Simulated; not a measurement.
Input file for the program:

Input:
```yaml
crystal:
  lattice:
    - [1.3697355373, 0.7908171812, 6.6193208513]
    - [-1.3697355373, 0.7908171812, 6.6193208513]
    - [0.0, -1.5816343624, 6.6193208513]
  atoms:
    - { symbol: Re, position: [0.0, 0.0, 0.0] }
    - { symbol: Re, position: [0.2221564537, 0.2221564537, 0.2221564537] }
    - { symbol: Re, position: [0.7778435463, 0.7778435463, 0.7778435463] }
kpoints:
  mp_grid: { grid: [17, 17, 17] }
  band_path:
    path:
      - [[0.0, 0.0, 0.0], [0.5, 0.5, 0.5], [0.8238177796, 0.1761822204, 0.5]]  # Γ-T-H_2
      - [[0.5, -0.1761822204, 0.1761822204], [0.5, 0.0, 0.0], [0.0, 0.0, 0.0], [0.3380911102, -0.3380911102, 0.0]]  # H_0-L-Γ-S_0
      - [[0.6619088898, 0.0, 0.3380911102], [0.5, 0.0, 0.5], [0.0, 0.0, 0.0]]  # S_2-F-Γ
    npoints: 16
basis: { xc_grid: 2 }
hamiltonian:
  xc: lda
  pseudopotentials: { kind: paw }
scf:
  n_extra_bands: 8
  convergence: { dr2_threshold: 0.0000000001 }
  occupations: { method: gaussian, width: 0.1 }
checkpoint: { write: metal.run }
output:
  forces: true
  stress: true
  eigenvalues: true
  cutoff_correction: 700 eV
  dos:
    e_range: [-15.0, 12.0]
    de: 0.05
    nscf_kmesh: { grid: [26, 26, 26] }
    projected: { site_lists: { cell: [Re] } }
```

Output (shortened):

```
basis.fft_grid_basis auto: the FFT boxes are laid along the combinations [[1, 0, -1], [0, 1, -1], [0, 0, 1]] of the cell's own vectors, 2.739, 2.739 and 6.806 …
Pseudopotential: Re, paw, valence charge 15
Functional definition: SPW92
Crystal: 3 atoms, lattice volume = 43.021 Å³
Basis set: ecut = 420 eV, 839 PW (Γ), FFT grids on a1−a3, a2−a3, a3, exchange–correlation on 40×40×96 points (8 copies of the dense FFT grid, shifted against one another)
Bands: 31, of which v1, the nominal top of the filled ones, is band 23 counted from 1 (22 counted from 0)
Symmetry: 12 space group operations
Space group: R-3m (ITA 166), of the structure as read, at distance tolerance 3.5e-5 Å
k-points: 489 of 4913
SCF iter   1: F=—  HF=-31822.921398 eV  |F-HF|=—  |Δ(HF+E_count)|=         —  Δρ=9.72e-3  dr2=1.83e-2  ethr=1.77e-3  ⟨swp⟩=5.3  Hψ=63718  notcnv=0  defer=6
preconditioner: auto → Kerker (q_TF=auto, 2.749 Å⁻¹)
SCF iter   2: F=—  HF=-31822.919864 eV  |F-HF|=—  |Δ(HF+E_count)|=   1.53e-3  Δρ=5.64e-3  dr2=6.46e-3  ethr=4.07e-5  ⟨swp⟩=1.3  Hψ=19468  notcnv=0  defer=13
SCF iter   3: F=—  HF=-31822.918711 eV  |F-HF|=—  |Δ(HF+E_count)|=   1.15e-3  Δρ=4.71e-4  dr2=6.22e-5  ethr=1.44e-5  ⟨swp⟩=2.0  Hψ=19302  notcnv=0  defer=13
SCF iter   4: F=—  HF=-31822.918696 eV  |F-HF|=—  |Δ(HF+E_count)|=   1.46e-5  Δρ=7.46e-5  dr2=1.24e-6  ethr=1.38e-7  ⟨swp⟩=2.4  Hψ=23416  notcnv=0  defer=13
SCF iter   5: F=—  HF=-31822.918696 eV  |F-HF|=—  |Δ(HF+E_count)|=   6.13e-7  Δρ=2.34e-5  dr2=1.84e-7  ethr=2.77e-9  ⟨swp⟩=2.0  Hψ=22888  notcnv=0  defer=13
SCF iter   6: F=—  HF=-31822.918696 eV  |F-HF|=—  |Δ(HF+E_count)|=   1.70e-8  Δρ=3.05e-6  dr2=4.25e-9  ethr=4.10e-10  ⟨swp⟩=2.2  Hψ=19476  notcnv=0  defer=13
SCF iter   7: F=-31822.918696 eV  HF=-31822.918696 eV  |F-HF|=4.00e-11  |Δ(HF+E_count)|=  8.55e-10  Δρ=4.05e-7  dr2=7.13e-11  ethr=1.00e-12  ⟨swp⟩=6.9  Hψ=67910  notcnv=0
SCF 1 converged in 7 iterations: F = -31822.918696 eV  dr2 = 7.13e-11
NSCF: frozen V_eff on 115 k-points
NSCF: frozen V_eff on 1652 k-points
SCF converged after 7 iterations
Free energy (F): -31822.918696 eV
Harris-Foulkes:  -31822.918696 eV  (|F-HF|=4.00e-11)
Internal energy: -31822.906906 eV  (E = F + TS)
E sigma→0 (E₀):  -31822.912801 eV
Entropy (-TS):   -0.011790 eV (-3.930 meV/atom)
Estimated correction to a cutoff of 700 eV: -0.006755 eV
Fermi energy:    24.428309 eV
--- Per-component energies (eV) ---
  E_band       = -199.005436
  E_kinetic    = 1631.168313
  E_local      = -2228.714786  (includes V_loc(G=0)·N_el)
  E_nonlocal   = 161.819134
  E_hartree    = 799.955782
  E_xc         = -1205.107955
  E_vxc        = -917.226806  (∫ρ·V_xc dr)
  E_paw        = -25205.727229  (= ΣΔE_a)
  E_vpaw       = -445.962437  (= ΣTr[D̂ρ^β])
  E_aug_tail   = -0.000231  (compensation charges beyond the density's cutoff)
  E_ewald      = -5777.257161
  E_core_change = 0.957228  (= ΣΔE_core)
  E_smearing   = -0.011790  (= −TS)
  E_closure    = 0.000000  (closes the sum)
  Σ components = -31822.918696   (vs F -31822.918696, Δ=0.00e0)
  [band-id]    e_kinetic+e_local+e_nonlocal+2·e_hartree+e_vxc+e_vpaw+e_augmentation_tail = -199.005249   (vs E_band -199.005436, Δ=1.87e-4)
--- Forces (eV/Å), atoms counted from 1 ---
  atom   1  Re     0.00000000     0.00000000     0.00000000
  atom   2  Re     0.00000000     0.00000000    -0.00056847
  atom   3  Re     0.00000000     0.00000000     0.00056847
  max |Σ_I F_I| component: 1.08e-19 eV/Å
--- Stress (GPa, compression-positive) ---
       -0.012577       0.000000       0.000000
        0.000000      -0.012577       0.000000
        0.000000       0.000000      -0.012258
  P = ⅓ Tr σ = -0.0125 GPa (-0.125 kbar)
--- Band table (eV; the first three rows and the last of 489) ---
  k-point 0: bands = ["-55.4254", "-55.3161", "-55.2764", "-17.6726", "-17.6357", "-16.8192", "-16.8192", "-16.7454", "-16.7454", "-16.6198", "-16.6198", "-16.6008", "14.3579", "17.4404", "17.4961", "22.3832", "22.3832", "22.6582", "22.6912", "22.7795", …
  k-point 1: bands = ["-55.4218", "-55.3138", "-55.2741", "-17.6776", "-17.6194", "-16.8500", "-16.8286", "-16.7732", "-16.7547", "-16.6562", "-16.6251", "-16.6071", "14.5087", "17.5760", "17.6540", "22.0752", "22.2320", "22.4572", "22.4958", "22.7012", …
  k-point 2: bands = ["-55.4113", "-55.3069", "-55.2674", "-17.6782", "-17.5907", "-16.9378", "-16.8555", "-16.8483", "-16.7814", "-16.7588", "-16.6405", "-16.6252", "14.9444", "17.9530", "18.0984", "21.3790", "21.6546", "22.0898", "22.4630", "22.8133", …
  k-point 488: bands = ["-55.4093", "-55.3438", "-55.2565", "-17.9660", "-17.0041", "-16.9636", "-16.8693", "-16.8506", "-16.7145", "-16.7051", "-16.6683", "-16.6528", "15.7112", "15.8213", "17.7067", "21.9013", "22.0464", "22.3090", "22.5472", "22.7967", …
```

Cost: about 100 core-seconds (a rough figure) on shared cores.

The first step of the workflow began from a Materials Project structure, measured or hypothetical; the Crystallography Open Database copy checked does not list it. It is not the phase usual at ambient conditions (space group No. 194). Symmetry was held in the LDA relaxation; its stability against distortions is not shown here. No spin polarisation was allowed. Scalar-relativistic: spin–orbit coupling is off unless named, which matters more the heavier the elements.

Potentials: the later of the program's two PAW sets.

The program is a plane-wave DFT code.
